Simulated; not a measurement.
## SnO: gradients before and after relaxing the atoms

Start: a computed structure from the Materials Project (it need not be an observed phase).

```
Sn O
1.0
     3.81370    0.00000    0.00000
     0.00000    3.81370    0.00000
     0.00000    0.00000    4.88691
Sn O
2 2
Direct
  0.00000 0.50000 0.23537
  0.50000 0.00000 0.76463
  0.50000 0.50000 0.00000
  0.00000 0.00000 0.00000
```

Sites (sets of like atoms) are named by element and the number of their first atom in this list.

Level of theory: DFT, r2SCAN, plane waves and PAW, scalar-relativistic, 500 eV cutoff, Γ-centred 9×9×7 k-points, Fermi–Dirac smearing 0.01 eV.

The largest force at the start is 0.13 eV/Å. Relaxing the ions at fixed cell moves them by 0.007 Å at most (atom 1, Sn) and 0.005 Å rms. End positions:

```
CELL_PARAMETERS angstrom
3.81370 0.00000 0.00000
0.00000 3.81370 0.00000
0.00000 0.00000 4.88691
ATOMIC_POSITIONS crystal
Sn 0.00000 0.50000 0.23403
Sn 0.50000 0.00000 0.76597
O 0.50000 0.50000 0.00000
O 0.00000 0.00000 0.00000
```

```json
{"site": "Sn", "atom": "1", "moved (Å)": "0.007", "first shell before": "4 O at 2.23 Å", "first shell after": "4 O at 2.22 Å", "V_zz before (10²¹ V/m²)": "-18.85", "η before": "0.00"}
{"site": "O", "atom": "3", "moved (Å)": "0.000", "first shell before": "4 Sn at 2.23 Å", "first shell after": "4 Sn at 2.22 Å", "V_zz before (10²¹ V/m²)": "0.12", "η before": "0.00"}
```

Question: What are V_zz and η after the relaxation?

Answer: 

```csv
site,atom,V_zz after,η after,change of V_zz
Sn,1,-18.81,0.00,+0.04
O,3,-0.023,0.00,-0.14
```

The largest change of V_zz is on O, from 0.12 to -0.023. V_zz changes sign on O (same axis).

Without spin–orbit coupling (the program notes it for Sn) the gradients can shift by some per cent, and by up to a factor of two, as the program warns. With these PAW files V_zz is typically within 2 to 3 % of all-electron values, but misses above 10 % occur on Sn.
Before: With a gap of 0.4 eV on this mesh, small gradients can still move by 0.1 × 10²¹ V/m² or more as the k-mesh gets denser.
After: With a gap of 0.5 eV on this mesh, small gradients can still move by 0.1 × 10²¹ V/m² or more as the k-mesh gets denser.

Timing: of two timed runs behind this (inputs of 4 atoms), the shorter took 36 s of wall time and the longer 97 s, on one thread of Arm Neoverse N1. Launch command: `dft run input.yaml --threads 1 --pin off --max-ram 3072MiB --backend cpu --events-out ev --progress --plain --runs-dir out`. The hosts were shared, so the times are rough. The program was a development build.
